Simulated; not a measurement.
**BeF2 in 11 trial structures**

BeF2 was placed in 11 structures, taken from a database of computed structures, borrowed from other compounds or built from prototypes, and relaxed with PBEsol and then r2SCAN+rVV10 in a plane-wave code, symmetry kept. Energies are static, from a final single point; gaps are the least over its mesh and special points. Computed values for non-magnetic cells; some structures come from databases, others from prototypes and may be hypothetical.

```csv
start,ends in,volume (Å³/atom),"energy, r2SCAN+rVV10 (meV/atom)","gap, r2SCAN+rVV10 (eV)",shaken (PBEsol)
ZrS2 type (No. 164),P-3m1,8.34,306,10.41,returns (6 atoms)
SiO2 type (No. 122),I-42d,11.72,15,9.36,returns (6 atoms)
MgH2 type (No. 136),P4_2/mnm,7.41,237,10.27,falls 206 meV
SnS2 type (No. 186),P6_3mc,8.32,306,10.42,returns (6 atoms)
fluorite,Fm-3m,7.65,893,7.34,falls 678 meV
CaF2 type (No. 225),Fm-3m,7.65,893,7.34,falls 750 meV
MoS2 type (No. 187),P-6m2,8.98,717,8.32,falls 553 meV
MgF2 type (No. 58),P4_2/mnm,7.41,237,10.27,falls 206 meV
database cell P3_121 (9 atoms),P3_121,10.45,0,9.46,not tested
anatase,I4_1/amd,7.79,270,10.29,falls 273 meV
database cell P6_222 (9 atoms),P6_222,12.02,18,8.85,not tested
```
Energies count from the lowest cell; the last column tells what a randomly displaced small cell does when relaxed without symmetry, which tests only the distortions that fit it.

Of the symmetric cells the lowest is the one started from database cell P3_121 (9 atoms), which ends in P3_121 (No. 152), 15 meV an atom below the next (SiO2 type (No. 122)). With PBEsol some shaken cells land within 15 meV an atom of the lowest symmetric one. Other structures, not tried here, could lie lower.

The start from MgF2 type (No. 58) relaxes into the same structure as MgH2 type (No. 136). The start from CaF2 type (No. 225) relaxes into the same structure as fluorite. The falls are PBEsol's, in meV an atom on the shaken cell's own mesh; a cell that falls isn't a minimum, and its place in the table may change once it distorts.

The cells in order of energy (the first three):
- database cell P3_121 (9 atoms): P3_121, 10.45 Å³ an atom. Around Be lie 4 F at 1.54–1.55 Å; around F lie 2 Be at 1.54–1.55 Å.
- SiO2 type (No. 122): I-42d, 11.72 Å³ an atom. Be has 4 F at 1.55 Å; F has 2 Be at 1.55 Å.
- database cell P6_222 (9 atoms): P6_222, 12.02 Å³ an atom. Be has 4 F at 1.54 Å; F has 2 Be at 1.54 Å.

The lowest symmetric cell:
```
Be F
1.0
     4.61772    0.00000    0.00000
    -2.30886    3.99906    0.00000
     0.00000    0.00000    5.09392
Be F
3 6
Direct
  0.45811 0.00000 0.33333
  0.00000 0.45811 0.66667
  0.54189 0.54189 0.00000
  0.40932 0.28633 0.22862
  0.71367 0.12299 0.56196
  0.87701 0.59068 0.89529
  0.12299 0.71367 0.43804
  0.59068 0.87701 0.10471
  0.28633 0.40932 0.77138
```

Wall time of the runs with 3 to 9 atoms in the input: r2SCAN+rVV10 single point (11 runs), 1.8 to 50 s each; r2SCAN+rVV10 relaxation (11 runs), 3.8 s to 5.1 min each; PBEsol relaxation (20 runs), 3.5 s to 12 min each. They ran on 2 to 4 threads of various AMD EPYC, Arm Neoverse and Intel Xeon processors. Launch command of the longest: `dft run input.yaml --threads 2 --pin off --max-ram 2211MiB --backend cpu --events-out ev --progress --plain --runs-dir out`. This isn't a like-for-like benchmark. The hosts were shared, and the program was a development build.
